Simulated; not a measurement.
BaF₂ (fluorite, Fm-3m), LDA (plane waves, PAW): ε∞ = 2.47, cell volume 55.19 Å³. Infrared-active transverse modes:

```tsv
ω_TO (cm⁻¹)	oscillator strength S_xx (e²/amu)
200.1	0.2341
```

### Question
Compute the static dielectric constant.

### Answer
Each mode adds (4.921e7/V) S/ω²: 5.21. So ε0 = 7.68.

### Question
What LO frequency does the Lyddane–Sachs–Teller relation give?

### Answer
ω_LO = ω_TO √(ε0/ε∞) = 353 cm⁻¹.

Symmetry was held in the LDA relaxation; phonons on a q-mesh show no instability. Scalar-relativistic: spin–orbit coupling is off unless named, which matters more the heavier the elements.

Potentials: the earlier of the program's two PAW sets. The files were generated under PBE; for other functionals the program regenerates the frozen cores, and for LDA and PBEsol the local potential too.
